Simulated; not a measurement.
CsPbF3, in the lowest of the structures calculated here: Pm-3m (No. 221), cP5, cubic perovskite type; a = b = c = 4.8142 Å, α = β = γ = 90.00°; Cs 1b (0.500, 0.500, 0.500); Pb 1a (0.000, 0.000, 0.000); F 3d (0.000, 0.000, 0.500). Computed with PBEsol (plane waves to 420 eV, PAW, scalar-relativistic). Element references, the lowest calculated here: Cs (Im-3m), Pb (Fm-3m), F (R-3m, a generated molecular cell); gases are represented by their molecular solids.

Predict the formation energy of this Pm-3m form of CsPbF3 from the elements from PBEsol.

-2.47 eV/atom.

Static energies, no anion corrections, no zero-point energy. Values are rounded to 0.01 eV/atom. Spin-orbit coupling is missing from these energies, which matters for elements this heavy. The compounds carry no spin polarisation.
